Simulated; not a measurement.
With r²SCAN (plane waves, PAW), CaGaN in the tetragonal phase (P4/nmm; Ca on 2c, Ga on 2c, N on 2c) relaxes to a = 3.558 Å, c = 7.513 Å. Ca has 5 nearest neighbours from 2.41 Å (square pyramidal). Against the elements it lies at -83 kJ/mol of atoms, with no fitted shifts.

Electronic character: metallic (no gap).

The first step of the workflow began from a Materials Project structure, measured or hypothetical; the Crystallography Open Database files this formula in space group No. 129, but the cells were not matched. Whether it is the stable phase at ambient conditions was not checked. The cell was relaxed with r²SCAN under the symmetry of its start; whether a distortion lowers the energy is not shown. The references are the lowest solids computed at this level, not always the standard phases (solids in place of the gases). Spin–orbit coupling is left out wherever it is not named.

Potentials: the later of the program's two PAW sets.
